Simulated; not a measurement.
Input and command of a calculation (plane waves; scalar-relativistic PAW potentials unless the input names others):

```yaml
crystal:
  lattice:
    - [0.0, 3.1726818225, 3.1726818225]
    - [3.1726818225, 0.0, 3.1726818225]
    - [3.1726818225, 3.1726818225, 0.0]
  atoms:
    - { symbol: Zr, position: [0.0, 0.0, 0.0] }
    - { symbol: Rh, position: [0.5, 0.5, 0.5] }
    - { symbol: Rh, position: [0.25, 0.25, 0.25] }
    - { symbol: Rh, position: [0.75, 0.75, 0.75] }
basis:
  ecutwfc: 420
kpoints:
  mp_grid: { grid: [12, 12, 12] }
hamiltonian:
  xc: pbe
scf:
  occupations: { method: gaussian, width: 0.1 }
  mixing: { algorithm: anderson, beta: 1.5, ndim: 1, preconditioner: none }
  max_iter: 80
output:
  forces: true
  eigenvalues: true
  stress: true
```

```bash
dft run input.yaml --threads 1 --pin off --max-ram 2560MiB --backend cpu --events-out ev --progress --plain --runs-dir out
```

Problem. What will the program do with this input?

Solution. The program refuses it, because of mixing far too strong (scf.mixing: not typed → {"algorithm": "anderson", "beta": 1.5, "ndim": 1, "preconditioner": "none"}). Without that key it is accepted.

Abridged log:
```
Error: invalid value for `scf.mixing.beta`: must be finite and in (0, 1]; got 1.5
```